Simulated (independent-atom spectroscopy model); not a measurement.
# Angle-resolved photoemission from 8 nm La on GaN

Calculated: angle-resolved photoelectron peak ratio of a uniform film on a substrate, with effective attenuation lengths from TPP-2M inelastic mean free paths (nominal band gaps) corrected for elastic scattering by the single-scattering albedo, Dirac-Hartree-Slater cross sections, magic-angle geometry in the dipole approximation. Angles are from the surface normal. Film La (5.7 g/cm³) on GaN (6.15 g/cm³), photon energy 5414.7 eV, peaks La 3p3/2 (film) and Ga 2s (substrate).

Attenuation lengths: 5.96 nm for the film peak in the film, 5.75 nm for the substrate peak in the film and 5.36 nm in the substrate.

The ratio is R = R∞·[1 − exp(−d/(L_f cos θ))]/exp(−d/(L_s cos θ)), with L_f and L_s the first two lengths and R∞ = 1.080 the ratio of the bulk signals, which holds the third.

```tsv
emission angle (°)	film/substrate ratio
0	3.21
10	3.30
20	3.61
30	4.25
40	5.50
45	6.58
50	8.25
55	11.1
```
